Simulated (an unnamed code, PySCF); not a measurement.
A design asks for highest occupied level -18 to -12 eV (PBE/def2-TZVPD, PySCF); vertical ionisation energy (to the doublet) 17 to 23 eV (CCSD(T)/CBS(def2-TZVPPD,def2-QZVPPD), the unnamed code); mean static polarisability 20 to 31 bohr³ (ωB97X/def2-TZVPD, PySCF). Which of the computed substances qualify?

Several could match; the two computed here:

```
substance                 highest occupied level  vertical ionisation energy (to the doublet)  mean static polarisability                                                                                                                                                            conditions
------------------------  ----------------------  -------------------------------------------  --------------------------  --------------------------------------------------------------------------------------------------------------------------------------------------------------------
FSn+ (SMILES [F][Sn+])                 -15.16 eV                                     19.05 eV                  25.6 bohr³  gas phase, geometry PBE0-D3(BJ)/def2-TZVP; geometry B3LYP-D3(BJ)/def2-TZVP (unnamed code). Frozen core, no spin-orbit coupling; gas phase, geometry B3LYP-D3(BJ)/def2-TZVP
ClZn+ (SMILES [Cl][Zn+])               -13.79 eV                                     17.64 eV                  29.2 bohr³  gas phase, geometry B3LYP-D3(BJ)/def2-TZVP; geometry B3LYP-D3(BJ)/def2-TZVP (unnamed code). Frozen core, no spin-orbit coupling; gas phase, geometry PBE0-D3(BJ)/def2-TZVP
```

The dication FSn2+, left when FSn+ is ionised, has a large T1 diagnostic (0.06 in def2-TZVPPD), so its CCSD(T) ionisation energy is less certain. Stability and synthesis are not judged here.
